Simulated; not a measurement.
An unnamed-code run. Input:

Unnamed-code input:
```yaml
crystal:
  lattice:
    - [0.0, 3.0705515877, 3.0705515877]
    - [3.0705515877, 0.0, 3.0705515877]
    - [3.0705515877, 3.0705515877, 0.0]
  atoms:
    - { symbol: Zr, position: [0.5, 0.5, 0.5] }
    - { symbol: Zr, position: [0.75, 0.75, 0.75] }
kpoints:
  mp_grid: { grid: [12, 12, 12] }
basis: { xc_grid: 2 }
hamiltonian:
  xc: pbesol
  pseudopotentials: { paw: { folder: ./paw }, kind: paw }
scf:
  occupations: { method: gaussian, width: 0.1 }
relax:
  f_tol: 0.002
  max_steps: 60
  cell: { stress_tol: 0.008 }
output: { eigenvalues: true }
```

Output (shortened):

```
Relaxation: its limit of steps is 60 (relax.max_steps)
Pseudopotentials: kind: paw
Pseudopotential: Zr, paw, valence charge 12
Functional definition: PBEsol
Crystal: 2 atoms, lattice volume = 57.900 Å³
Basis set: ecut = 420 eV, 1139 PW (Γ), exchange–correlation on 60×60×60 points (8 copies of the dense FFT grid, shifted against one another)
Bands: 16, of which v1, the nominal top of the filled ones, is band 12 counted from 1 (11 counted from 0)
Symmetry: 48 space group operations
Space group: Fd-3m (ITA 227), of the structure as read, at distance tolerance 3.9e-5 Å
k-points: 72 of 1728
PAW frozen core: Zr, regenerated for the run's functional, and the local potential with it
Initial density: superposition of atomic densities (chi_scale 0.1, normalization cell)
Initial wavefunctions: pseudopotential atomic-orbital guess
Eigensolver: davidson
Functional: x = pbesol(κ = 0.804, μ = 0.12345679012345678), c = pbesol(β = 0.046)
SCF iter   1: F=—  HF=-8252.547746 eV  |F-HF|=—  |Δ(HF+E_count)|=         —  Δρ=2.07e-2  dr2=3.37e-1  ethr=3.10e-3  ⟨swp⟩=4.9  Hψ=5557  notcnv=0
all-band conjugate gradients solve this SCF's bands
preconditioner: auto → Kerker (q_TF=auto, 2.356 Å⁻¹)
SCF iter   2: F=—  HF=-8252.491921 eV  |F-HF|=—  |Δ(HF+E_count)|=   5.58e-2  Δρ=1.26e-2  dr2=1.47e-1  ethr=1.40e-3  ⟨swp⟩=1.0  Hψ=1728  notcnv=0
SCF iter   3: F=—  HF=-8252.444308 eV  |F-HF|=—  |Δ(HF+E_count)|=   4.76e-2  Δρ=2.17e-3  dr2=2.58e-3  ethr=6.13e-4  ⟨swp⟩=2.0  Hψ=1720  notcnv=0
SCF iter   4: F=—  HF=-8252.444779 eV  |F-HF|=—  |Δ(HF+E_count)|=   4.71e-4  Δρ=5.50e-4  dr2=2.09e-4  ethr=1.07e-5  ⟨swp⟩=1.4  Hψ=1374  notcnv=0
SCF iter   5: F=—  HF=-8252.444808 eV  |F-HF|=—  |Δ(HF+E_count)|=   2.90e-5  Δρ=1.14e-4  dr2=5.99e-6  ethr=8.71e-7  ⟨swp⟩=2.2  Hψ=1505  notcnv=0
SCF iter   6: F=—  HF=-8252.444813 eV  |F-HF|=—  |Δ(HF+E_count)|=   5.50e-6  Δρ=1.99e-5  dr2=1.38e-7  ethr=2.50e-8  ⟨swp⟩=2.3  Hψ=1393  notcnv=0
SCF iter   7: F=-8252.444813 eV  HF=-8252.444813 eV  |F-HF|=2.03e-9  |Δ(HF+E_count)|=   1.44e-7  Δρ=2.63e-6  dr2=2.30e-9  ethr=4.17e-10  ⟨swp⟩=4.4  Hψ=4328  notcnv=0
SCF 1 converged in 7 iterations: F = -8252.444813 eV  dr2 = 2.30e-9
relax step   1: F+E_penalty+E_count = -8252.44481336 eV  Δ(F+E_penalty+E_count) = +0.000e0 eV  max|allowed force component| = 5.551e-17 eV/Å  Δτ_max = 0.0000 Å  P = -0.040 GPa  Ω = 57.900 Å³  (7 SCF iters, dr2 threshold 1.00e-7 eV, accepted)
density extrapolation: transplant  |δρ|_rms = 1.564e-2 e/Å³  SAD shift = 6.859e-4 e/Å³
Crystal: 2 atoms, lattice volume = 57.838 Å³
Initial density: handed on by an earlier stage of this run
Initial wavefunctions: those handed on with the density
iter 1 solved again at ethr=8.61e-9 eV; its pass at ethr=3.10e-3 eV (dr2=2.07e-6 eV) is discarded
SCF iter   1: F=—  HF=-8252.444822 eV  |F-HF|=—  |Δ(HF+E_count)|=         —  Δρ=4.68e-5  dr2=1.94e-6  ethr=8.61e-9  ⟨swp⟩=2.1  Hψ=7136  notcnv=0
preconditioner: auto → Kerker (q_TF=auto, 2.356 Å⁻¹)
SCF iter   2: F=—  HF=-8252.444822 eV  |F-HF|=—  |Δ(HF+E_count)|=   8.33e-8  Δρ=2.88e-5  dr2=8.44e-7  ethr=8.09e-9  ⟨swp⟩=1.0  Hψ=1152  notcnv=0
SCF iter   3: F=—  HF=-8252.444822 eV  |F-HF|=—  |Δ(HF+E_count)|=   2.66e-7  Δρ=5.58e-6  dr2=1.88e-8  ethr=3.52e-9  ⟨swp⟩=2.0  Hψ=1410  notcnv=0
SCF iter   4: F=-8252.444822 eV  HF=-8252.444822 eV  |F-HF|=2.20e-10  |Δ(HF+E_count)|=   3.09e-9  Δρ=1.28e-6  dr2=4.66e-10  ethr=1.68e-11  ⟨swp⟩=4.0  Hψ=4119  notcnv=0
SCF 2 converged in 4 iterations: F = -8252.444822 eV  dr2 = 4.66e-10
relax step   2: F+E_penalty+E_count = -8252.44482209 eV  Δ(F+E_penalty+E_count) = -8.731e-6 eV  max|allowed force component| = 2.683e-16 eV/Å  Δτ_max = 0.0000 Å  P =  0.000 GPa  Ω = 57.838 Å³  energy of the carried Pulay correction = +8.884e-7 eV  (4 SCF iters, dr2 threshold 4.04e-9 eV, accepted)
Crystal: 2 atoms, lattice volume = 57.838 Å³
Initial wavefunctions: pseudopotential atomic-orbital guess (no wavefunctions were taken with the density)
iter 1 solved again at ethr=6.05e-8 eV; its pass at ethr=3.10e-3 eV (dr2=1.45e-5 eV) is discarded
SCF iter   1: F=—  HF=-8252.444821 eV  |F-HF|=—  |Δ(HF+E_count)|=         —  Δρ=1.36e-6  dr2=6.51e-10  ethr=6.05e-8  ⟨swp⟩=3.1  Hψ=9219  notcnv=0
preconditioner: auto → Kerker (q_TF=auto, 2.356 Å⁻¹)
SCF iter   2: F=—  HF=-8252.444821 eV  |F-HF|=—  |Δ(HF+E_count)|=   8.90e-8  Δρ=7.49e-7  dr2=2.00e-10  ethr=2.71e-12  ⟨swp⟩=2.7  Hψ=2353  notcnv=0
SCF iter   3: F=—  HF=-8252.444821 eV  |F-HF|=—  |Δ(HF+E_count)|=  8.91e-11  Δρ=3.07e-7  dr2=4.79e-11  ethr=8.35e-13 (applied; sched 1.00e-12)  ⟨swp⟩=2.0  Hψ=2011  notcnv=0
SCF iter   4: F=—  HF=-8252.444821 eV  |F-HF|=—  |Δ(HF+E_count)|=  3.09e-11  Δρ=6.96e-8  dr2=2.49e-12  ethr=1.99e-13 (applied; sched 1.00e-12)  ⟨swp⟩=1.8  Hψ=1214  notcnv=0
SCF iter   5: F=-8252.444821 eV  HF=-8252.444821 eV  |F-HF|=5.46e-12  |Δ(HF+E_count)|=  1.82e-12  Δρ=1.10e-8  dr2=8.33e-14  ethr=1.00e-12  ⟨swp⟩=4.2  Hψ=4232  notcnv=0
SCF 3 converged in 5 iterations: F = -8252.444821 eV  dr2 = 8.33e-14
relax step   3: F+E_penalty+E_count = -8252.44482099 eV  Δ(F+E_penalty+E_count) = +1.098e-6 eV  max|allowed force component| = 2.405e-16 eV/Å  Δτ_max = 0.0000 Å  P =  0.000 GPa  Ω = 57.838 Å³  stress off target by 9.20e-5 GPa  SCF on the basis re-selected at this cell (its energy is not comparable with the rows above)  (5 SCF iters)
basis re-selected at this cell: Δ(F+E_penalty+E_count) = +1.098e-6 eV, ΔP =  0.000 GPa vs the last step
the relaxation is at rest under the 48 symmetry operations that the run kept from its start: a minimum is not shown …
SCF converged after 5 iterations
Stability not checked (too_few_readings)
Free energy (F): -8252.444821 eV
Harris-Foulkes:  -8252.444821 eV  (|F-HF|=5.46e-12)
Internal energy: -8252.419160 eV  (E = F + TS)
E sigma→0 (E₀):  -8252.431991 eV
Entropy (-TS):   -0.025661 eV (-12.830 meV/atom)
Fermi energy:    10.069552 eV
--- Per-component energies (eV) ---
  E_band       = -281.522746
  E_kinetic    = 635.151557
  E_local      = -1682.743721  (includes V_loc(G=0)·N_el)
  E_nonlocal   = 160.920346
  E_hartree    = 579.966912
  E_xc         = -305.073785
  E_vxc        = -362.062256  (∫ρ·V_xc dr)
  E_paw        = -5821.462135  (= ΣΔE_a)
  E_vpaw       = -192.722433  (= ΣTr[D̂ρ^β])
  E_aug_tail   = -0.000052  (compensation charges beyond the density's cutoff)
  E_ewald      = -1819.509724
  E_core_change = 0.331442  (= ΣΔE_core)
  E_smearing   = -0.025661  (= −TS)
  E_closure    = 0.000000  (closes the sum)
  Σ components = -8252.444821   (vs F -8252.444821, Δ=0.00e0)
  [band-id]    e_kinetic+e_local+e_nonlocal+2·e_hartree+e_vxc+e_vpaw+e_augmentation_tail = -281.522735   (vs E_band -281.522746, Δ=1.05e-5)
--- Forces (eV/Å), atoms counted from 1 ---
  atom   1  Zr     0.00000000     0.00000000     0.00000000
  atom   2  Zr     0.00000000     0.00000000     0.00000000
  max |Σ_I F_I| component: 3.70e-17 eV/Å
--- Stress (GPa, compression-positive) ---
       -0.000092       0.000000       0.000000
        0.000000      -0.000092       0.000000
        0.000000       0.000000      -0.000092
  P = ⅓ Tr σ = -0.0001 GPa (-0.001 kbar)
  The stress holds the Pulay correction. Without it, at fixed plane waves, as pw.x and ABINIT print it: P = -0.0024 GPa
  The stress includes an estimate of the error left by incomplete SCF convergence (largest component  0.0000 GPa; it does not cover the PAW one-centre terms).
--- Band table (eV; the first three rows and the last of 72) ---
  k-point 0: bands = ["-38.7323", "-38.0182", "-17.1441", "-17.1441", "-17.1441", "-15.9834", "-15.9834", "-15.9834", "5.8904", "9.1029", "9.1029", "10.0769", "10.0769", "10.0769", "12.3224", "12.3224"]
  k-point 1: bands = ["-38.7236", "-38.0277", "-17.1547", "-17.1547", "-17.1443", "-15.9832", "-15.9716", "-15.9716", "6.0030", "9.0392", "9.0392", "10.0636", "10.1978", "10.1978", "12.1079", "12.2967"]
  k-point 2: bands = ["-38.6985", "-38.0549", "-17.1826", "-17.1826", "-17.1451", "-15.9820", "-15.9404", "-15.9404", "6.3272", "8.9423", "8.9423", "10.0408", "10.4123", "10.4123", "11.5661", "12.2795"]
  k-point 71: bands = ["-38.3829", "-38.3829", "-17.4339", "-17.4339", "-16.5603", "-16.5603", "-15.6697", "-15.6697", "8.0360", "8.0360", "10.0903", "10.0903", "10.9970", "10.9970", "11.2525", "11.2525"]
  band table: 16 of 16 bands, residual norms ≤ 1.0e-3 eV
--- Relaxed structure (2 steps of the walk, 2 accepted, 1 SCFs on fresh bases) ---
  F+E_penalty+E_count = -8252.44482099 eV   max|allowed force component| = 2.405e-16 eV/Å   (the final SCF, on the basis selected at the relaxed cell)
to start a new deck from the relaxed geometry:
  cell:  # Å, volume = 57.8378 Å³
    - [0.0, 3.069450322917459, 3.069450322917459]
    - [3.069450322917459, 0.0, 3.069450322917459]
    - [3.069450322917459, 3.069450322917459, 0.0]
  atoms:
    - { symbol: Zr, position: [0.5, 0.5, 0.5] }
    - { symbol: Zr, position: [0.7500000000000001, 0.7500000000000001, 0.7500000000000001] }
```

Cost: roughly 20 core-seconds on shared cores.

The start of the workflow was typed in or built on a structure type; neither database checked (COD, Materials Project) lists it. It is not the phase usual at ambient conditions (space group No. 194). Symmetry was held in the PBEsol relaxation; whether a distortion lowers the energy is not shown. No spin polarisation was allowed. Spin–orbit coupling is left out wherever it is not named.

Potentials: the earlier of the program's two PAW sets. The files were generated under PBE; for other functionals the program regenerates the frozen cores, and for LDA and PBEsol the local potential too.

The unnamed code is a plane-wave DFT program.
